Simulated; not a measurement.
Input file for the program:

Input:
```yaml
crystal:
  lattice:
    - [3.0117435254, 0.0, 0.0]
    - [-1.5058717627, 2.5824221809, 0.0]
    - [0.0, 0.0, 41.0]
  periodic: [true, true, false]
  atoms:
    - { symbol: H, position: [0.0, 0.0, 0.4120934821] }
    - { symbol: O, position: [0.0, 0.0, 0.4357233495] }
    - { symbol: Mo, position: [0.6666666667, 0.3333333333, 0.4709607715] }
    - { symbol: N, position: [0.0, 0.0, 0.5] }
    - { symbol: Mo, position: [0.3333333333, 0.6666666667, 0.5290392285] }
    - { symbol: O, position: [0.0, 0.0, 0.5642766505] }
    - { symbol: H, position: [0.0, 0.0, 0.5879065179] }
kpoints:
  mp_grid: { grid: [24, 24, 1] }
hamiltonian:
  xc: r2scan
  dispersion: d4
  pseudopotentials: { kind: paw }
scf:
  occupations: { method: gaussian, width: 0.05 }
relax:
  f_tol: 0.005
  max_steps: 150
output:
  eigenvalues: true
  stress: true
  write_potential: true
  volumetric_format: []
```

Output (shortened):

```
WARN output.stress: scf.convergence.dr2_threshold = 2.5e-8 eV (the default of a walk held to its f_tol) is looser than the 7e-10 eV advised for a printed …
Pseudopotential: H, paw, valence charge 1
Pseudopotential: O, paw, valence charge 6
Pseudopotential: Mo, paw, valence charge 14
Pseudopotential: N, paw, valence charge 5
Functional definition: r2SCAN
Crystal: 7 atoms, lattice volume = 318.881 Å³
Basis set: ecut = 500 eV, 8241 PW (Γ), exchange–correlation on 96×96×1200 points (64 copies of the dense FFT grid, shifted against one another)
Bands: 31, of which v1, the nominal top of the filled ones, is band 24 counted from 1 (23 counted from 0)
Symmetry: 4 space group operations
Space group: C2/m (ITA 12), of the structure as read, at distance tolerance 6.8e-5 Å
k-points: 157 of 576
SCF 1 converged in 9 iterations: F = -11488.604602 eV  dr2 = 1.40e-7
  Residual-converged pass: ⟨swp⟩=1.0  Hψ=5498  notcnv=0  max |occ|·‖R‖ = 7.1e-9 eV (tolerance 1.0e-8 eV)  dr2=1.40e-7  dr2_τ=4.29e-9  dr2_onsite=1.25e-9  max |Δocc| = 2.9e-9
relax step   1: F+E_penalty+E_count = -11488.60460183 eV  Δ(F+E_penalty+E_count) = +0.000e0 eV  max|allowed force component| = 1.265e-1 eV/Å  Δτ_max = 0.0000 Å  (9 SCF iters, dr2 threshold 6.25e-7 eV, accepted)
Crystal: 7 atoms, lattice volume = 318.881 Å³
SCF 2 converged in 5 iterations: F = -11488.606387 eV  dr2 = 6.98e-7
relax step   2: F+E_penalty+E_count = -11488.60638651 eV  Δ(F+E_penalty+E_count) = -1.785e-3 eV  max|allowed force component| = 4.082e-2 eV/Å  Δτ_max = 0.0139 Å  (5 SCF iters, dr2 threshold 1.00e-6 eV, accepted)
Crystal: 7 atoms, lattice volume = 318.881 Å³
SCF 3 converged in 6 iterations: F = -11488.606523 eV  dr2 = 8.92e-8
relax step   3: F+E_penalty+E_count = -11488.60652281 eV  Δ(F+E_penalty+E_count) = -1.363e-4 eV  max|allowed force component| = 1.443e-2 eV/Å  Δτ_max = 0.0028 Å  (6 SCF iters, dr2 threshold 1.04e-7 eV, accepted)
Crystal: 7 atoms, lattice volume = 318.881 Å³
SCF 4 converged in 7 iterations: F = -11488.606572 eV  dr2 = 3.95e-9
relax step   4: F+E_penalty+E_count = -11488.60657163 eV  Δ(F+E_penalty+E_count) = -4.882e-5 eV  max|allowed force component| = 1.183e-2 eV/Å  Δτ_max = 0.0053 Å  (7 SCF iters, accepted)
Crystal: 7 atoms, lattice volume = 318.881 Å³
SCF 5 converged in 4 iterations: F = -11488.606586 eV  dr2 = 1.45e-8
  Residual-converged pass: ⟨swp⟩=1.1  Hψ=5531  notcnv=0  max |occ|·‖R‖ = 7.1e-9 eV (tolerance 1.0e-8 eV)  dr2=1.45e-8  dr2_τ=1.87e-9  dr2_onsite=2.67e-10  max |Δocc| = 2.7e-11
relax step   5: F+E_penalty+E_count = -11488.60658598 eV  Δ(F+E_penalty+E_count) = -1.435e-5 eV  max|allowed force component| = 9.699e-3 eV/Å  Δτ_max = 0.0036 Å  (4 SCF iters, accepted)
Crystal: 7 atoms, lattice volume = 318.881 Å³
SCF 6 converged in 4 iterations: F = -11488.606592 eV  dr2 = 1.02e-8
relax step   6: F+E_penalty+E_count = -11488.60659162 eV  Δ(F+E_penalty+E_count) = -5.645e-6 eV  max|allowed force component| = 9.481e-4 eV/Å  Δτ_max = 0.0011 Å  (4 SCF iters, accepted)
Crystal: 7 atoms, lattice volume = 318.881 Å³
SCF 7 converged in 2 iterations: F = -11488.606592 eV  dr2 = 1.23e-8
WARN: The output density's exchange-correlation potential varies sharply where the density is thin …
SCF converged after 2 iterations
Stability not checked: this state was not tested for a lower state beside it, because too few of the mixer's solves of this state at the end of the SCF gave a …
Free energy (F): -11488.606592 eV
Harris-Foulkes:  -11488.606592 eV  (|F-HF|=5.01e-9)
Internal energy: -11488.604034 eV  (E = F + TS)
E sigma→0 (E₀):  -11488.605313 eV
Entropy (-TS):   -0.002557 eV (-0.365 meV/atom)
Fermi energy:    -1.851373 eV
--- Per-component energies (eV) ---
  E_band       = -1084.438615
  E_kinetic    = 1396.794414
  E_local      = -212232.383560  (includes V_loc(G=0)·N_el)
  E_nonlocal   = 430.897486
  E_hartree    = 105241.650878
  E_xc         = -579.915503
  E_vxc        = -831.827191  (∫ρ·V_xc dr)
  E_paw        = -6885.486015  (= ΣΔE_a)
  E_vpaw       = -385.149189  (= ΣTr[D̂ρ^β])
  E_aug_tail   = 0.001221  (compensation charges beyond the density's cutoff)
  E_vtau       = 53.900059  (kinetic-family band-sum trace: ∫τ·v_τ [+ j·A + Jᵃ·Aᵃ] dr)
  E_ewald      = 101140.897233
  E_disp       = -0.524335  (pairwise vdW)
  E_core_change = -0.535854  (= ΣΔE_core)
  E_smearing   = -0.002557  (= −TS)
  E_closure    = 0.000000  (closes the sum)
  Σ components = -11488.606592   (vs F -11488.606592, Δ=0.00e0)
--- Forces (eV/Å), atoms counted from 1 ---
  atom   1  H      0.00000000    -0.00010454     0.00074173
  atom   2  O      0.00000000     0.00048305    -0.00041424
  atom   3  Mo     0.00000000     0.00018258    -0.00089122
  atom   4  N      0.00000000     0.00000000     0.00000000
  atom   5  Mo     0.00000000    -0.00018258     0.00089122
  atom   6  O      0.00000000    -0.00048305     0.00041424
  atom   7  H      0.00000000     0.00010454    -0.00074173
  max |Σ_I F_I| component: 1.08e-19 eV/Å
--- 2D stress c σ (N/m, compression-positive) ---
       -1.824382       0.000000       0.000000
        0.000000      -0.494654       0.000000
        0.000000       0.000000       0.000000
  P = ½ c Tr σ = -1.1595 N/m
--- Band table (eV; the first three rows and the last of 157) ---
  k-point 0: bands = ["-66.3958", "-66.3036", "-40.2090", "-39.5886", "-39.4129", "-39.4001", "-39.3528", "-39.3393", "-25.3740", "-25.3149", "-20.5720", "-13.2760", "-12.2971", "-9.6748", "-9.5174", "-9.4443", "-7.6608", "-7.5841", "-7.3198", "-7.2555", …
  k-point 1: bands = ["-66.3939", "-66.3024", "-40.2051", "-39.5904", "-39.4175", "-39.4117", "-39.3542", "-39.3510", "-25.3652", "-25.3084", "-20.5638", "-13.2531", "-12.2995", "-9.6689", "-9.5051", "-9.4852", "-7.6602", "-7.6207", "-7.3411", "-7.3020", …
  k-point 2: bands = ["-66.3883", "-66.2990", "-40.1935", "-39.5977", "-39.4442", "-39.4303", "-39.3845", "-39.3584", "-25.3398", "-25.2892", "-20.5400", "-13.1881", "-12.3058", "-9.6573", "-9.5943", "-9.4719", "-7.7262", "-7.6605", "-7.4325", "-7.3972", …
  k-point 156: bands = ["-66.2780", "-66.2468", "-40.1091", "-39.9823", "-39.8541", "-39.6744", "-39.6204", "-39.5344", "-24.9338", "-24.9333", "-20.2101", "-12.4472", "-12.2677", "-10.6968", "-10.3592", "-9.2545", "-9.1276", "-8.5701", "-8.0504", "-7.8854", …
  ° read free of the cell's end (the report's vacuum.weakly_bound_levels)
--- Relaxed structure (6 steps of the walk, 6 accepted, 0 SCFs on fresh bases) ---
  F+E_penalty+E_count = -11488.60659162 eV   max|allowed force component| = 9.481e-4 eV/Å
  cell:  # Å, volume = 318.8813 Å³
    - [3.0117435254, 0.0, 0.0]
    - [-1.5058717627, 2.5824221809, 0.0]
    - [0.0, 0.0, 41.0]
  atoms:
    - { symbol: H, position: [0.002848428546764296, 0.005696857093528592, 0.4123682728649371] }
    - { symbol: O, position: [0.0018136776844546237, 0.0036273553689092474, 0.43598282747822104] }
    - { symbol: Mo, position: [0.6665044782751867, 0.3330089565503734, 0.47118401276263794] }
    - { symbol: N, position: [0.0, 0.0, 0.5] }
    - { symbol: Mo, position: [0.33349552172481334, 0.6669910434496267, 0.528815987237362] }
    - { symbol: O, position: [-0.0018136776844546237, -0.0036273553689092474, 0.564017172521779] }
    - { symbol: H, position: [-0.002848428546764296, -0.005696857093528592, 0.587631727135063] }
```

Cost: about 19 core-minutes (a rough figure) on shared cores.

This run is a variant of the relaxed cell: strain +1 % along x, +0 % along y, atoms relaxed.

The layer was typed in or built on a layer type; whether it exists free-standing was not checked. The strain lowers the layer's symmetry to C2/m; the strained cell was then held fixed while the atoms relaxed within that symmetry. The run was not spin-polarised, so a magnetic state was not tried.

Potentials: the later of the program's two PAW sets.

The program is a plane-wave DFT code.
